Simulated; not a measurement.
Input:

Input:
```yaml
crystal:
  lattice:
    - [3.0788519285, 0.0, 0.0]
    - [-1.5394259642, 2.6663639846, 0.0]
    - [0.0, 0.0, 15.1081999512]
  atoms:
    - { symbol: Si, position: [0.3333333333, 0.6666666667, 0.8329983139] }
    - { symbol: Si, position: [0.6666666667, 0.3333333333, 0.3329983139] }
    - { symbol: Si, position: [0.6666666667, 0.3333333333, 0.6665043217] }
    - { symbol: Si, position: [0.3333333333, 0.6666666667, 0.1665043217] }
    - { symbol: Si, position: [0.0, 0.0, 0.4997184949] }
    - { symbol: Si, position: [0.0, 0.0, 0.9997184949] }
    - { symbol: C, position: [0.0, 0.0, 0.874371463] }
    - { symbol: C, position: [0.0, 0.0, 0.374371463] }
    - { symbol: C, position: [0.3333333333, 0.6666666667, 0.7080051653] }
    - { symbol: C, position: [0.6666666667, 0.3333333333, 0.2080051653] }
    - { symbol: C, position: [0.6666666667, 0.3333333333, 0.5415122413] }
    - { symbol: C, position: [0.3333333333, 0.6666666667, 0.0415122413] }
kpoints:
  mp_grid: { grid: [10, 10, 2] }
basis: { xc_grid: 2 }
hamiltonian:
  xc: pbesol
  pseudopotentials: { paw: { folder: ./paw }, kind: paw }
scf:
  occupations: { method: gaussian, width: 0.01 }
relax:
  f_tol: 0.002
  max_steps: 60
  cell: { stress_tol: 0.03 }
output: { eigenvalues: true }
```

Output (shortened):

```
Pseudopotential: Si, paw, valence charge 4
Pseudopotential: C, paw, valence charge 4
Functional definition: PBEsol
Crystal: 12 atoms, lattice volume = 124.028 Å³
Basis set: ecut = 420 eV, 2415 PW (Γ), exchange–correlation on 48×48×216 points (8 copies of the dense FFT grid, shifted against one another)
Bands: 36, of which v1, the nominal top of the filled ones, is band 24 counted from 1 (23 counted from 0)
Symmetry: 12 space group operations
Space group: P63mc (ITA 186), of the structure as read, at distance tolerance 5.0e-5 Å
k-points: 28 of 200
SCF iter   1: F=—  HF=-5220.860594 eV  |F-HF|=—  |Δ(HF+E_count)|=         —  Δρ=1.33e-1  dr2=2.69e1  ethr=3.10e-3  ⟨swp⟩=7.1  Hψ=5336  notcnv=0  defer=10
preconditioner: auto → none
SCF iter   2: F=—  HF=-5212.485832 eV  |F-HF|=—  |Δ(HF+E_count)|=    8.37e0  Δρ=3.38e-2  dr2=9.93e-1  ethr=3.10e-3  ⟨swp⟩=4.2  Hψ=2522  notcnv=0  defer=184
SCF iter   3: F=—  HF=-5212.278546 eV  |F-HF|=—  |Δ(HF+E_count)|=   2.07e-1  Δρ=1.16e-2  dr2=8.25e-2  ethr=2.07e-3  ⟨swp⟩=2.8  Hψ=1647  notcnv=0  defer=184
SCF iter   4: F=—  HF=-5212.270489 eV  |F-HF|=—  |Δ(HF+E_count)|=   8.06e-3  Δρ=6.96e-4  dr2=1.58e-3  ethr=1.72e-4  ⟨swp⟩=2.8  Hψ=1365  notcnv=0  defer=184
SCF iter   5: F=—  HF=-5212.270301 eV  |F-HF|=—  |Δ(HF+E_count)|=   1.89e-4  Δρ=2.64e-4  dr2=1.32e-4  ethr=3.29e-6  ⟨swp⟩=2.8  Hψ=1554  notcnv=0  defer=184
SCF iter   6: F=—  HF=-5212.270292 eV  |F-HF|=—  |Δ(HF+E_count)|=   8.75e-6  Δρ=7.28e-5  dr2=4.50e-6  ethr=2.75e-7  ⟨swp⟩=2.0  Hψ=1327  notcnv=0  defer=184
SCF iter   7: F=—  HF=-5212.270287 eV  |F-HF|=—  |Δ(HF+E_count)|=   5.24e-6  Δρ=1.82e-5  dr2=2.51e-7  ethr=9.38e-9  ⟨swp⟩=2.1  Hψ=1565  notcnv=0  defer=184
SCF iter   8: F=-5212.270287 eV  HF=-5212.270287 eV  |F-HF|=2.97e-9  |Δ(HF+E_count)|=   2.75e-8  Δρ=2.77e-6  dr2=9.01e-9  ethr=2.08e-10  ⟨swp⟩=15.0  Hψ=6504  notcnv=0
SCF 1 converged in 8 iterations: F = -5212.270287 eV  dr2 = 9.01e-9
relax step   1: F+E_penalty+E_count = -5212.27028661 eV  Δ(F+E_penalty+E_count) = +0.000e0 eV  max|allowed force component| = 5.893e-4 eV/Å  Δτ_max = 0.0000 Å  P = -0.004 GPa  Ω = 124.028 Å³  (8 SCF iters, dr2 threshold 1.00e-7 eV, accepted)
Crystal: 12 atoms, lattice volume = 124.027 Å³
iter 1 solved again at ethr=5.54e-10 eV; its pass at ethr=3.10e-3 eV (dr2=2.66e-7 eV) is discarded
SCF iter   1: F=—  HF=-5212.270296 eV  |F-HF|=—  |Δ(HF+E_count)|=         —  Δρ=1.80e-5  dr2=3.39e-7  ethr=5.54e-10  ⟨swp⟩=3.5  Hψ=4369  notcnv=0
preconditioner: auto → none
SCF iter   2: F=—  HF=-5212.270289 eV  |F-HF|=—  |Δ(HF+E_count)|=   7.31e-6  Δρ=7.29e-6  dr2=4.55e-8  ethr=5.54e-10  ⟨swp⟩=2.1  Hψ=1685  notcnv=0
iter 3 did not close the SCF: its close was put off for the readings that it lacked (scf_convergence_deferred on its scf_iter line)
SCF iter   3: F=-5212.270289 eV  HF=-5212.270289 eV  |F-HF|=3.15e-9  |Δ(HF+E_count)|=   1.16e-8  Δρ=1.43e-6  dr2=4.27e-9  ethr=9.47e-11  ⟨swp⟩=2.3  Hψ=1587  notcnv=0
iter 4 did not close the SCF: its close was put off for the readings that it lacked (scf_convergence_deferred on its scf_iter line)
SCF iter   4: F=-5212.270289 eV  HF=-5212.270289 eV  |F-HF|=8.19e-12  |Δ(HF+E_count)|=  7.99e-10  Δρ=6.15e-7  dr2=2.24e-10  ethr=8.90e-12  ⟨swp⟩=2.2  Hψ=1418  notcnv=0
iter 5 did not close the SCF: its close was put off for the readings that it lacked (scf_convergence_deferred on its scf_iter line)
SCF iter   5: F=-5212.270289 eV  HF=-5212.270289 eV  |F-HF|=1.82e-12  |Δ(HF+E_count)|=  3.37e-11  Δρ=1.81e-7  dr2=2.26e-11  ethr=1.00e-12  ⟨swp⟩=2.3  Hψ=1486  notcnv=0
SCF iter   6: F=-5212.270289 eV  HF=-5212.270289 eV  |F-HF|=0.00e0  |Δ(HF+E_count)|=  5.46e-12  Δρ=2.46e-8  dr2=6.15e-13  ethr=1.00e-12  ⟨swp⟩=3.0  Hψ=2851  notcnv=0
SCF 2 converged in 6 iterations: F = -5212.270289 eV  dr2 = 6.15e-13
relax step   2: F+E_penalty+E_count = -5212.27028891 eV  Δ(F+E_penalty+E_count) = -2.299e-6 eV  max|allowed force component| = 1.352e-3 eV/Å  Δτ_max = 0.0001 Å  P = -0.002 GPa  Ω = 124.027 Å³  energy of the carried Pulay correction = +1.083e-6 eV  (6 SCF …
Crystal: 12 atoms, lattice volume = 124.027 Å³
iter 1 solved again at ethr=4.81e-8 eV; its pass at ethr=3.10e-3 eV (dr2=2.31e-5 eV) is discarded
SCF iter   1: F=—  HF=-5212.270305 eV  |F-HF|=—  |Δ(HF+E_count)|=         —  Δρ=2.24e-6  dr2=2.99e-9  ethr=4.81e-8  ⟨swp⟩=4.4  Hψ=9273  notcnv=0
preconditioner: auto → none
SCF iter   2: F=—  HF=-5212.270298 eV  |F-HF|=—  |Δ(HF+E_count)|=   6.64e-6  Δρ=1.32e-6  dr2=1.45e-9  ethr=6.23e-12  ⟨swp⟩=3.9  Hψ=2628  notcnv=0
SCF iter   3: F=—  HF=-5212.270298 eV  |F-HF|=—  |Δ(HF+E_count)|=  2.94e-10  Δρ=8.15e-7  dr2=4.74e-10  ethr=3.02e-12  ⟨swp⟩=1.0  Hψ=1008  notcnv=0
SCF iter   4: F=—  HF=-5212.270298 eV  |F-HF|=—  |Δ(HF+E_count)|=  8.09e-11  Δρ=4.16e-7  dr2=1.07e-10  ethr=1.00e-12  ⟨swp⟩=1.4  Hψ=1226  notcnv=0
iter 5 did not close the SCF: its close was put off for the readings that it lacked (scf_convergence_deferred on its scf_iter line)
SCF iter   5: F=-5212.270298 eV  HF=-5212.270298 eV  |F-HF|=3.64e-12  |Δ(HF+E_count)|=  9.09e-12  Δρ=1.28e-7  dr2=1.00e-11  ethr=1.00e-12  ⟨swp⟩=1.0  Hψ=1008  notcnv=0
iter 6 did not close the SCF: its close was put off for the readings that it lacked (scf_convergence_deferred on its scf_iter line)
SCF iter   6: F=-5212.270298 eV  HF=-5212.270298 eV  |F-HF|=0.00e0  |Δ(HF+E_count)|=  9.09e-13  Δρ=7.04e-8  dr2=3.28e-12  ethr=1.00e-12  ⟨swp⟩=1.0  Hψ=1008  notcnv=0
iter 7 did not close the SCF: its close was put off for the readings that it lacked (scf_convergence_deferred on its scf_iter line)
SCF iter   7: F=-5212.270298 eV  HF=-5212.270298 eV  |F-HF|=1.82e-12  |Δ(HF+E_count)|=  1.82e-12  Δρ=4.31e-8  dr2=1.15e-12  ethr=1.00e-12  ⟨swp⟩=1.0  Hψ=1008  notcnv=0
iter 8 did not close the SCF: its close was put off for the readings that it lacked (scf_convergence_deferred on its scf_iter line)
SCF iter   8: F=-5212.270298 eV  HF=-5212.270298 eV  |F-HF|=0.00e0  |Δ(HF+E_count)|=  9.09e-13  Δρ=2.76e-8  dr2=4.92e-13  ethr=1.00e-12  ⟨swp⟩=1.0  Hψ=1008  notcnv=0
SCF iter   9: F=-5212.270298 eV  HF=-5212.270298 eV  |F-HF|=9.09e-13  |Δ(HF+E_count)|=    0.00e0  Δρ=1.11e-8  dr2=7.96e-14  ethr=1.00e-12  ⟨swp⟩=2.0  Hψ=2589  notcnv=0
SCF 3 converged in 9 iterations: F = -5212.270298 eV  dr2 = 7.96e-14
relax step   3: F+E_penalty+E_count = -5212.27029796 eV  Δ(F+E_penalty+E_count) = -9.055e-6 eV  max|allowed force component| = 1.351e-3 eV/Å  Δτ_max = 0.0000 Å  P = -0.002 GPa  Ω = 124.027 Å³  stress off target by 3.89e-3 GPa  SCF on the basis re-selected at …
basis re-selected at this cell: Δ(F+E_penalty+E_count) = -9.055e-6 eV, ΔP = +0.000 GPa vs the last step
the relaxation is at rest under the 12 symmetry operations that the run kept from its start: a minimum is not shown …
SCF converged after 9 iterations
Stability not checked: this state was not tested for a lower state beside it, because too few of the mixer's solves of this state at the end of the SCF gave a …
Free energy (F): -5212.270298 eV
Harris-Foulkes:  -5212.270298 eV  (|F-HF|=9.09e-13)
Internal energy: -5212.270298 eV  (E = F + TS)
E sigma→0 (E₀):  -5212.270298 eV
Fermi energy:    10.438184 eV
--- Per-component energies (eV) ---
  E_band       = 168.769715
  E_kinetic    = 797.596612
  E_local      = -570.363510  (includes V_loc(G=0)·N_el)
  E_nonlocal   = 272.251614
  E_hartree    = 188.576802
  E_xc         = -628.828432
  E_vxc        = -651.049794  (∫ρ·V_xc dr)
  E_paw        = -3563.374500  (= ΣΔE_a)
  E_vpaw       = -56.819113  (= ΣTr[D̂ρ^β])
  E_aug_tail   = 0.000300  (compensation charges beyond the density's cutoff)
  E_ewald      = -1708.445150
  E_core_change = 0.315967  (= ΣΔE_core)
  E_smearing   =  0.000000  (= −TS)
  E_closure    =  0.000000  (closes the sum)
  Σ components = -5212.270298   (vs F -5212.270298, Δ=0.00e0)
  [band-id]    e_kinetic+e_local+e_nonlocal+2·e_hartree+e_vxc+e_vpaw+e_augmentation_tail = 168.769714   (vs E_band 168.769715, Δ=-1.52e-6)
--- Forces (eV/Å), atoms counted from 1 ---
  atom   1  Si     0.00000000     0.00000000    -0.00124980
  atom   2  Si     0.00000000     0.00000000    -0.00124980
  atom   3  Si     0.00000000     0.00000000    -0.00121015
  atom   4  Si     0.00000000     0.00000000    -0.00121015
  atom   5  Si     0.00000000     0.00000000    -0.00135064
  atom   6  Si     0.00000000     0.00000000    -0.00135064
  atom   7  C      0.00000000     0.00000000     0.00128014
  atom   8  C      0.00000000     0.00000000     0.00128014
  atom   9  C      0.00000000     0.00000000     0.00126722
  atom  10  C      0.00000000     0.00000000     0.00126722
  atom  11  C      0.00000000     0.00000000     0.00126258
  atom  12  C      0.00000000     0.00000000     0.00126258
  max |Σ_I F_I| component: 1.30e-6 eV/Å
--- Stress (GPa, compression-positive) ---
       -0.003893       0.000000       0.000000
        0.000000      -0.003893       0.000000
        0.000000       0.000000       0.002207
  P = ⅓ Tr σ = -0.0019 GPa (-0.019 kbar)
--- Band table (eV; the first three rows and the last of 28) ---
  k-point 0: bands = ["-6.0082", "-5.4841", "-5.4488", "-3.9434", "-3.9151", "-2.4010", "0.8212", "3.1976", "3.2352", "7.0370", "7.0633", "8.3246", "8.3246", "8.5121", "8.5121", "8.6217", "8.6217", "9.0926", "9.0926", "9.1734", "9.1734", "9.4428", "9.4779", …
  k-point 1: bands = ["-5.8720", "-5.8720", "-4.8063", "-4.8063", "-2.9580", "-2.9580", "1.5986", "1.5986", "5.1141", "5.1141", "8.3840", "8.3840", "8.3840", "8.3840", "8.7081", "8.7081", "8.8359", "8.8359", "8.8359", "8.8359", "9.3813", "9.3813", "9.3813", …
  k-point 2: bands = ["-5.8339", "-5.3124", "-5.2764", "-3.7800", "-3.7514", "-2.2544", "0.9817", "3.3106", "3.3489", "6.9431", "6.9875", "7.3757", "7.6876", "7.7830", "7.9919", "8.2519", "8.3267", "8.4679", "8.5456", "8.8593", "8.9549", "9.0121", "9.3315", …
  k-point 27: bands = ["-1.8582", "-1.8582", "-1.3625", "-1.3625", "-1.0253", "-1.0253", "1.9119", "1.9119", "2.2388", "2.2388", "2.6164", "2.6164", "3.7049", "3.7049", "4.3689", "4.3689", "4.8427", "4.8427", "6.0923", "6.0923", "7.0360", "7.0360", "7.2720", …
--- Relaxed structure (2 steps of the walk, 2 accepted, 1 SCFs on fresh bases) ---
  F+E_penalty+E_count = -5212.27029796 eV   max|allowed force component| = 1.351e-3 eV/Å   (the final SCF, on the basis selected at the relaxed cell)
  cell:  # Å, volume = 124.0271 Å³
    - [3.078984227352225, -2.8868594850222535e-11, 0.0]
    - [-1.5394921136511115, 2.6664785587530626, 0.0]
    - [0.0, 0.0, 15.10675390259801]
  atoms:
    - { symbol: Si, position: [0.33333333333333326, 0.6666666666666666, 0.8330021510420668] }
    - { symbol: Si, position: [0.6666666666666666, 0.3333333333333333, 0.3330021510420668] }
    - { symbol: Si, position: [0.6666666666666666, 0.3333333333333333, 0.6665080000261587] }
    - { symbol: Si, position: [0.33333333333333326, 0.6666666666666666, 0.16650800002615881] }
    - { symbol: Si, position: [0.0, 0.0, 0.4997226577020072] }
    - { symbol: Si, position: [0.0, 0.0, 0.9997226577020071] }
    - { symbol: C, position: [0.0, 0.0, 0.8743678222904995] }
    - { symbol: C, position: [0.0, 0.0, 0.3743678222904995] }
    - { symbol: C, position: [0.33333333333333326, 0.6666666666666666, 0.7080013179882567] }
    - { symbol: C, position: [0.6666666666666666, 0.3333333333333333, 0.2080013179882567] }
    - { symbol: C, position: [0.6666666666666666, 0.3333333333333333, 0.541508051051011] }
    - { symbol: C, position: [0.33333333333333326, 0.6666666666666666, 0.041508051051011095] }
```

Cost: about 27 core-seconds (a rough figure) on shared cores.

Space group P6_3mc (6H polytype). The workflow started from a Materials Project entry (that database holds measured and hypothetical structures alike). 6H is one of the common polytypes of SiC; 2H and 4H share its space group and differ in stacking. The cell was relaxed with PBEsol under the symmetry of its start; whether a distortion lowers the energy is not shown.

Potentials: the earlier of the program's two PAW sets. The files were generated under PBE; for other functionals the program regenerates the frozen cores, and for LDA and PBEsol the local potential too.

The program is a plane-wave DFT code.
